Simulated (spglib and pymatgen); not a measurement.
Simulated powder pattern, Fe Kα, λ = 1.93735 Å (kinematic, ideal powder, no thermal factors, no anomalous dispersion; the 14 strongest lines at most, above 1 %, up to 2θ = 90°):

| 2θ (°) | I/Imax (%) |
|---|---|
| 34.46 | 100 |
| 57.85 | 70 |
| 69.10 | 42 |
| 86.31 | 12 |

**Question.** Which structure gives this pattern?
A. ZnS, P3m1 (No. 156), a = b = 3.8051 Å, c = 24.9159 Å, α = β = 90.00°, γ = 120.00°
B. PbSe, Fm-3m (No. 225), a = b = c = 6.1817 Å, α = β = γ = 90.00°
C. CdSe, F-43m (No. 216), a = b = c = 6.1405 Å, α = β = γ = 90.00°
D. ZnSe, F-43m (No. 216), a = b = c = 5.6649 Å, α = β = γ = 90.00°

**Answer.** D, ZnSe, F-43m (No. 216), a = b = c = 5.6649 Å, α = β = γ = 90.00°

Other candidates: CdSe, DFT-relaxed, Materials Project mp-2691; PbSe, DFT-relaxed, Materials Project mp-2201; ZnS, DFT-relaxed, Materials Project mp-556395.

Structure: Materials Project mp-1190, relaxed with DFT. Analysis: spglib and pymatgen, 0.01 Å.
